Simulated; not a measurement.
Input:

Input:
```yaml
crystal:
  lattice:
    - [3.8829669985, 0.0, 0.0]
    - [0.0, 3.8829669985, 0.0]
    - [0.0, 0.0, 9.9257059201]
  atoms:
    - { symbol: Y, position: [0.0, 0.5, 0.764170008] }
    - { symbol: Y, position: [0.5, 0.0, 0.235829992] }
    - { symbol: Cu, position: [0.5, 0.5, 0.5] }
    - { symbol: Cu, position: [0.0, 0.0, 0.5] }
    - { symbol: As, position: [0.0, 0.0, 0.0] }
    - { symbol: As, position: [0.5, 0.5, 0.0] }
    - { symbol: As, position: [0.0, 0.5, 0.3430416764] }
    - { symbol: As, position: [0.5, 0.0, 0.6569583236] }
kpoints:
  mp_grid: { grid: [11, 11, 4] }
hamiltonian:
  xc: r2scan
  pseudopotentials: { kind: paw }
scf:
  occupations: { method: gaussian, width: 0.05 }
relax:
  f_tol: 0.01
  max_steps: 60
  cell: { stress_tol: 0.015 }
output: { eigenvalues: true }
```

Output (shortened):

```
Pseudopotential: Y, paw, valence charge 11
Pseudopotential: Cu, paw, valence charge 19
Pseudopotential: As, paw, valence charge 15
Functional definition: r2SCAN
Crystal: 8 atoms, lattice volume = 149.654 Å³
Basis set: ecut = 500 eV, 3749 PW (Γ), exchange–correlation on 120×120×300 points (64 copies of the dense FFT grid, shifted against one another)
Bands: 72, of which v1, the nominal top of the filled ones, is band 60 counted from 1 (59 counted from 0)
Symmetry: 16 space group operations
Space group: P4/nmm (ITA 129), of the structure as read, at distance tolerance 5.3e-5 Å
k-points: 63 of 484
SCF 1 converged in 12 iterations: F = -40447.755923 eV  dr2 = 4.41e-8
relax step   1: F+E_penalty+E_count = -40447.75592317 eV  Δ(F+E_penalty+E_count) = +0.000e0 eV  max|allowed force component| = 5.440e-2 eV/Å  Δτ_max = 0.0000 Å  P = -0.002 GPa  Ω = 149.654 Å³  (12 SCF iters, dr2 threshold 1.00e-7 eV, accepted)
Crystal: 8 atoms, lattice volume = 149.820 Å³
SCF 2 converged in 9 iterations: F = -40447.755303 eV  dr2 = 1.12e-7
relax step   2: F+E_penalty+E_count = -40447.75530282 eV  Δ(F+E_penalty+E_count) = +6.203e-4 eV  max|allowed force component| = 8.772e-2 eV/Å  Δτ_max = 0.0156 Å  P = -0.064 GPa  Ω = 149.820 Å³  energy of the carried Pulay correction = -4.787e-5 eV  (9 SCF …
Crystal: 8 atoms, lattice volume = 149.658 Å³
the search or the solves at the SCF's close seem to have found levels that the self-consistency loop had missed (the run counts 1) …
SCF 3 converged in 15 iterations: F = -40447.756512 eV  dr2 = 1.17e-12
relax step   3: F+E_penalty+E_count = -40447.75651161 eV  Δ(F+E_penalty+E_count) = -5.884e-4 eV  max|allowed force component| = 7.026e-3 eV/Å  Δτ_max = 0.0052 Å  P = +0.011 GPa  Ω = 149.658 Å³  energy of the carried Pulay correction = -1.087e-6 eV  (15 SCF iters, accepted)
Crystal: 8 atoms, lattice volume = 149.658 Å³
SCF 4 converged in 7 iterations: F = -40447.756522 eV  dr2 = 6.83e-13
relax step   4: F+E_penalty+E_count = -40447.75652186 eV  Δ(F+E_penalty+E_count) = -1.025e-5 eV  max|allowed force component| = 7.025e-3 eV/Å  Δτ_max = 0.0000 Å  P = +0.011 GPa  Ω = 149.658 Å³  stress off target by 1.10e-2 GPa  SCF on the basis re-selected at …
SCF converged after 7 iterations
Stability not checked: this state was not tested for a lower state beside it, because too few of the mixer's solves of this state at the end of the SCF gave a …
Free energy (F): -40447.756522 eV
Harris-Foulkes:  -40447.756522 eV  (|F-HF|=0.00e0)
Internal energy: -40447.755011 eV  (E = F + TS)
E sigma→0 (E₀):  -40447.755766 eV
Entropy (-TS):   -0.001511 eV (-0.189 meV/atom)
Fermi energy:    13.071561 eV
--- Per-component energies (eV) ---
  E_band       = -1884.866185
  E_kinetic    = 1627.706299
  E_local      = -20374.817456  (includes V_loc(G=0)·N_el)
  E_nonlocal   = -1781.905428
  E_hartree    = 9918.631068
  E_xc         = -805.502403
  E_vxc        = -1037.222657  (∫ρ·V_xc dr)
  E_paw        = -16438.053008  (= ΣΔE_a)
  E_vpaw       = -215.371627  (= ΣTr[D̂ρ^β])
  E_aug_tail   = 0.000279  (compensation charges beyond the density's cutoff)
  E_vtau       = 59.482333  (kinetic-family band-sum trace: ∫τ·v_τ [+ j·A + Jᵃ·Aᵃ] dr)
  E_ewald      = -12587.074609
  E_core_change = -6.739754  (= ΣΔE_core)
  E_smearing   = -0.001511  (= −TS)
  E_closure    = 0.000000  (closes the sum)
  Σ components = -40447.756522   (vs F -40447.756522, Δ=0.00e0)
--- Forces (eV/Å), atoms counted from 1 ---
  atom   1  Y      0.00000000     0.00000000    -0.00127795
  atom   2  Y      0.00000000     0.00000000     0.00127795
  atom   3  Cu     0.00000000     0.00000000     0.00000000
  atom   4  Cu     0.00000000     0.00000000     0.00000000
  atom   5  As     0.00000000     0.00000000     0.00000000
  atom   6  As     0.00000000     0.00000000     0.00000000
  atom   7  As     0.00000000     0.00000000    -0.00702524
  atom   8  As     0.00000000     0.00000000     0.00702524
  max |Σ_I F_I| component: 1.52e-18 eV/Å
--- Stress (GPa, compression-positive) ---
        0.011023       0.000000       0.000000
        0.000000       0.011023       0.000000
        0.000000       0.000000       0.010706
  P = ⅓ Tr σ = 0.0109 GPa (0.109 kbar)
--- Band table (eV; the first three rows and the last of 63) ---
  k-point 0: bands = ["-103.4253", "-103.4220", "-59.2963", "-59.2919", "-59.2503", "-59.2503", "-59.2275", "-59.2275", "-31.0858", "-31.0855", "-23.4925", "-23.4499", "-23.3918", "-23.3540", "-23.2991", "-23.2991", "-23.2721", "-23.2721", "-23.2667", …
  k-point 1: bands = ["-103.4253", "-103.4220", "-59.2963", "-59.2919", "-59.2503", "-59.2503", "-59.2275", "-59.2275", "-31.0858", "-31.0855", "-23.4925", "-23.4499", "-23.3918", "-23.3540", "-23.2991", "-23.2991", "-23.2721", "-23.2721", "-23.2667", …
  k-point 2: bands = ["-103.4253", "-103.4220", "-59.2963", "-59.2919", "-59.2503", "-59.2503", "-59.2275", "-59.2275", "-31.0858", "-31.0855", "-23.4925", "-23.4499", "-23.3918", "-23.3540", "-23.2991", "-23.2991", "-23.2721", "-23.2721", "-23.2667", …
  k-point 62: bands = ["-103.4237", "-103.4236", "-59.2941", "-59.2940", "-59.2526", "-59.2521", "-59.2260", "-59.2256", "-31.0683", "-31.0683", "-23.4342", "-23.4315", "-23.4182", "-23.4170", "-23.3023", "-23.3018", "-23.2701", "-23.2696", "-23.2330", …
--- Relaxed structure (3 steps of the walk, 2 accepted, 1 SCFs on fresh bases) ---
  F+E_penalty+E_count = -40447.75652186 eV   max|allowed force component| = 7.025e-3 eV/Å   (the final SCF, on the basis selected at the relaxed cell)
  cell:  # Å, volume = 149.6579 Å³
    - [3.879637640320953, 0.0, 0.0]
    - [0.0, 3.879637640320953, 0.0]
    - [0.0, 0.0, 9.942999574815731]
  atoms:
    - { symbol: Y, position: [0.0, 0.49999999999999994, 0.7636475242382561] }
    - { symbol: Y, position: [0.49999999999999994, 0.0, 0.23635247576174387] }
    - { symbol: Cu, position: [0.49999999999999994, 0.49999999999999994, 0.5] }
    - { symbol: Cu, position: [0.0, 0.0, 0.5] }
    - { symbol: As, position: [0.0, 0.0, 0.0] }
    - { symbol: As, position: [0.49999999999999994, 0.49999999999999994, 0.0] }
    - { symbol: As, position: [0.0, 0.49999999999999994, 0.34299966384344255] }
    - { symbol: As, position: [0.49999999999999994, 0.0, 0.6570003361565574] }
```

Cost: around 4 core-minutes (rough) on shared cores.

The workflow started from a Materials Project entry (that database holds measured and hypothetical structures alike); the Crystallography Open Database files this formula in space group No. 129, but the cells were not matched. Whether it is the stable phase at ambient conditions was not checked. Symmetry was held in the r²SCAN relaxation; whether a distortion lowers the energy is not shown. No spin polarisation was allowed. Scalar-relativistic: spin–orbit coupling is off unless named, which matters more the heavier the elements.

Potentials: the later of the program's two PAW sets.

The program is a plane-wave DFT code.
